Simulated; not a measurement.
SnGe₃ in space group P-4m2 (No. 115; Ge on 2g, Ge on 1a, Sn on 1c) at seven volumes, the unnamed program at the PBEsol level (PAW), shape and atoms relaxed at each. One row is withheld.

```
V (Å³/atom)  P (GPa)
-----------  -------
23.376          6.88
24.147             ?
24.917          1.91
25.688          0.00
26.458         -1.60
27.229         -2.94
28.000         -4.08
```

Q: Fit the shown pressures and predict the withheld one.

A: P = (3/2)B₀(x^(7/2) − x^(5/2))[1 + (3/4)(B′ − 4)(x − 1)] with x = (V₀/V)^(2/3). Least squares on the six rows gives V₀ = 25.689 Å³/atom, B₀ = 58.1 GPa, B′ = 4.79. At V = 24.147, x = 1.0421 and P = 4.17 GPa. The run itself gave 4.18 GPa.

The start of the workflow was typed in or built on a structure type; neither database checked (COD, Materials Project) lists it. Whether it is the stable phase at ambient conditions was not checked. Symmetry was held in the PBEsol relaxation; of distortions, only those at the zone centre were tested. Spin–orbit coupling is left out wherever it is not named.

Potentials: the earlier of the program's two PAW sets. The files were generated under PBE; for other functionals the program regenerates the frozen cores, and for LDA and PBEsol the local potential too.
